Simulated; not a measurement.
Nb2O5:
```
Nb2O5
1.0
    6.43444     1.91018     0.00000
   -6.43444     1.91018     0.00000
   -0.04558     0.00000     3.95773
Nb O
2 5
Direct
  0.85338   0.14662   0.93767
  0.14662   0.85338   0.06233
  0.85114   0.14886   0.48676
  0.14886   0.85114   0.51324
  0.00000   0.00000   0.00000
  0.68485   0.31515   0.00376
  0.31515   0.68485   0.99624
```

Tensor components refer to the Cartesian frame of this cell.

Task: Give the high-frequency dielectric tensor and the Born effective charge tensors of the independent atoms from DFPT, the unnamed program at the PBEsol level (PAW).

Result: 
ε∞:
```
5.17  0.00  0.18
0.00  5.12  0.00
0.18  0.00  5.46
```
Z* of atom 1 (Nb), rows: field, columns: displacement, in e:
```
7.08  0.00  0.34
0.00  6.86  0.00
0.33  0.00  7.26
```
Z* of atom 3 (O), rows: field, columns: displacement, in e:
```
-1.09   0.00  -0.19
 0.00  -1.09   0.00
-0.05   0.00  -5.59
```
Z* of atom 5 (O), rows: field, columns: displacement, in e:
```
-6.82   0.00  -0.88
 0.00  -0.82   0.00
-0.82   0.00  -1.11
```
Z* of atom 6 (O), rows: field, columns: displacement, in e:
```
-2.58   0.00   0.29
 0.00  -5.35   0.00
 0.13   0.00  -1.12
```

Space group C2/m. The first step of the workflow began from a Materials Project structure, measured or hypothetical; the Crystallography Open Database copy checked does not list it. COD files the formula under space group No. 3, 15, 139. Whether it is the stable phase at ambient conditions was not checked. The PBEsol relaxation kept the symmetry of its start; its stability against distortions is not shown here. The run is not spin-polarised. Spin–orbit coupling is left out wherever it is not named.

Potentials: the later of the program's two PAW sets.
